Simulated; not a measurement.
TePt (CsCl type), relaxed and computed with several functionals (plane waves, PAW).

| functional | a (Å) | ΔH_f (eV/atom) | B₀ by P(V) fit (GPa) |
|---|---|---|---|
| PBE | 3.442 | 0.17 | 126 |
| PBEsol | ___ | ___ | ___ |
| r²SCAN | 3.428 | 0.26 | 132 |

Problem. Complete the blanks.

Solution. 
- PBEsol, a (Å): 3.392
- PBEsol, ΔH_f (eV/atom): 0.14
- PBEsol, B₀ by P(V) fit (GPa): 147

Typed or built starts, not in the databases checked: TePt, CsCl type. All cells were relaxed under the symmetry of their starts (and spin orders); stability against distortions was not tested throughout. Rows with no word on spin ran without spin polarisation. Scalar-relativistic: spin–orbit coupling is off unless named, which matters more the heavier the elements.

Potentials: the earlier of the program's two PAW sets. The files were generated under PBE; for other functionals the program regenerates the frozen cores, and for LDA and PBEsol the local potential too.

The program is a plane-wave DFT code.

Formation energies count from the lowest solids of the elements computed at the same level, not from gases.
